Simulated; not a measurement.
ScPd (CsCl type), relaxed and computed with several functionals (plane waves, PAW).

```json
[
 {"functional": "PBEsol", "a (Å)": "3.267", "ΔH_f (eV/atom)": "-0.89"},
 {"functional": "LDA", "a (Å)": "3.229", "ΔH_f (eV/atom)": "-0.92"},
 {"functional": "r²SCAN", "a (Å)": "3.295", "ΔH_f (eV/atom)": "-0.93"}
]
```

Standing as an ambient phase not checked: ScPd, CsCl type. All cells were relaxed under the symmetry of their starts (and spin orders); stability against distortions was not tested throughout. Rows with no word on spin ran without spin polarisation. Scalar-relativistic: spin–orbit coupling is off unless named, which matters more the heavier the elements.

Potentials: the later of the program's two PAW sets.

The program is a plane-wave DFT code.

Formation energies count from the lowest solids of the elements computed at the same level, not from gases.
